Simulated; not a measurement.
KF (rock salt, Fm-3m) under volume change, plane-wave PAW LDA, scaled uniformly.

```csv
V (Å³/atom),E − E(relaxed) (meV/atom),P (GPa),gap on the k-mesh (eV)
15.648,22.9,5.22,6.93
16.163,9.6,3.16,6.74
16.679,2.3,1.44,6.55
17.195,0.0,0.00,6.37
17.711,2.0,-1.20,6.20
18.227,7.6,-2.20,6.04
18.743,16.0,-3.04,5.90
```

Question: What does a third-order Birch–Murnaghan fit give for V₀, B₀ and B′?

Answer: V₀ = 17.19 Å³/atom, B₀ = 43.7 GPa, B′ = 5.0.

Question: How does the gap respond to pressure near equilibrium?

Answer: dE_g/d ln V ≈ -5.7 eV, so dE_g/dP = −(dE_g/d ln V)/B₀ ≈ 130 meV/GPa (for the gap sampled on this mesh).

The cell was relaxed with LDA under the symmetry of its start; phonons on a q-mesh show no instability.

Potentials: the later of the program's two PAW sets.
